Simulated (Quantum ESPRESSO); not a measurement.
**SrTiO₃: field gradients at the nuclei**

```
SrTiO3
1.0
   -2.76579     2.76579     3.91472
    2.76579    -2.76579     3.91472
    2.76579     2.76579    -3.91472
Sr Ti O
2 2 6
Cartesian
  0.00000   2.76579   1.95736
  2.76579   0.00000   1.95736
  0.00000   0.00000   0.00000
  0.00000   0.00000   3.91472
  4.09918   1.33339   0.00000
 -1.33339   1.43241   3.91472
  1.43241   1.33339   3.91472
  1.33339   1.43241   0.00000
  0.00000   0.00000   5.87208
  0.00000   0.00000   1.95736
```
Geometry: a computed entry of the Materials Project; it was not checked against measured cells. It is SrTiO3 in I4/mcm; whether this form has been observed was not checked. Stability against distortions was not tested. The run has no spin polarisation.

Convention: |Vzz| is the largest principal value, η_Q = (Vxx − Vyy)/Vzz, |C_Q| = |eQVzz/h|. Cores are frozen. Against all-electron runs on small test molecules, this scheme's |Vzz| missed by −2 to +6 % on O. Sr had no test against all-electron runs. The structure is static (0 K, no zero-point motion).

Quadrupole moments taken as inputs (sizes, barn, from the tables of PySCF and pymatgen): ⁸⁷Sr 0.305, ⁴⁷Ti 0.302, ¹⁷O 0.0256.

**Question.** What do the calculations give at each independent site (field gradients by PBE PAW (JTH datasets; density from pw.x of a modified build of Quantum ESPRESSO, gradients reconstructed from it by a script), 22.5 Ha, k-mesh 6×6×6 through Γ)?

**Answer.** 
```csv
site,site symmetry,Vzz (10²¹ V/m²),η_Q,∣C_Q∣ (MHz)
"Sr (atoms 1, 2)",-42m,-0.23,0.00,1.68 (⁸⁷Sr)
"Ti (atoms 3, 4)",4/m,under 0.2,–,under 1.4 (⁴⁷Ti)
"O1 (atoms 5, 6, 7, 8)",m2m,1.22,0.01,0.76 (¹⁷O)
"O2 (atoms 9, 10)",422,1.21,0.00,0.75 (¹⁷O)
```
